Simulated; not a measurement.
A starting guess for GaP:

```
CELL_PARAMETERS angstrom
      0.00000     2.44111     2.44111
      2.44111     0.00000     2.44111
      2.44111     2.44111     0.00000
ATOMIC_POSITIONS crystal
  P  0.00000 0.00000 0.00000
  Ga 0.50000 0.50000 0.50000
```

What pressure does plane-wave PAW PBE find here?

21.1 GPa.

Cell and atoms are relaxed under the start's symmetry. What changes?

The volume grows by 18.1 % and the energy changes by -148 meV/atom; space group Fm-3m. Structure at the end of this first relaxation, on a coarse k-mesh:
```
CELL_PARAMETERS angstrom
      0.00000     2.58037     2.58037
      2.58037     0.00000     2.58037
      2.58037     2.58037     0.00000
ATOMIC_POSITIONS crystal
  P  0.00000 0.00000 0.00000
  Ga 0.50000 0.50000 0.50000
```

The cell is a constructed one: a structure type filled with these elements; neither database checked (COD, Materials Project) lists it. It is not the phase usual at ambient conditions (space group No. 216). The cell was relaxed with PBE under the symmetry of its start; its stability against distortions is not shown here. Scalar-relativistic: spin–orbit coupling is off unless named, which matters more the heavier the elements.

Potentials: the later of the program's two PAW sets.
